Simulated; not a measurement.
**BiF3-type RaPd₃**

The computed numbers are results of PBEsol, scalar-relativistic (no spin polarisation) in a plane-wave PAW code at 600 eV, 8×8×8 k-mesh, Gaussian smearing of 0.05 eV; PAW files: the program's generated set soft_2.

```yaml
crystal:
  lattice:
    - [0.00000, 3.63117, 3.63117]
    - [3.63117, 0.00000, 3.63117]
    - [3.63117, 3.63117, 0.00000]
  atoms:
    - { symbol: Ra, position: [0.00000, 0.00000, 0.00000] }
    - { symbol: Pd, position: [0.50000, 0.50000, 0.50000] }
    - { symbol: Pd, position: [0.25000, 0.25000, 0.25000] }
    - { symbol: Pd, position: [0.75000, 0.75000, 0.75000] }
```

The start was a prototype's sites filled with these elements, not a measured cell.

At this volume the pressure is -10.1 GPa, so the search was stopped short, and this level's equilibrium lies at a smaller volume.

The cell has space group Fm-3m (read at 0.01 Å). In it the stress is -10.10, -10.10, -10.10, 0.00, 0.00, 0.00 GPa and the largest force component 0.000 eV/Å. Each change below starts from this cell, without further relaxation. Stress is in GPa, positive in compression, in the order xx, yy, zz, yz, xz, xy; energies are counted from the cell above and are free energies with the smearing's entropy, which match forces and stress in a metal.

Problem. What stress follows from an engineering strain of -1 % in zz, atoms carried along?

Solution. -9.80, -9.80, -9.86, 0.00, 0.00, 0.00 GPa; the energy changes by -59.7 meV per cell.
The stress across the strain changes more than along it (C12 over C11 with clamped atoms), which a stable cubic crystal can't show: the cell is unstable or the mesh too coarse.
The change of the stress over the strain gives a clamped-atom stiffness of about 24 GPa for this component, a secant value that lies under the elastic constant in tension and over it in compression, by several per cent for each per cent of strain.

1 move too small to change the energy by 0.15 meV is left out.

Spin–orbit coupling, which matters for such heavy elements, is left out.

Run times: of two timed runs behind this (PBEsol single point; inputs of 4 atoms), the shorter took 7.9 s of wall time and the longer 24 s, on 4 threads (processor not recorded). The program was a development build.
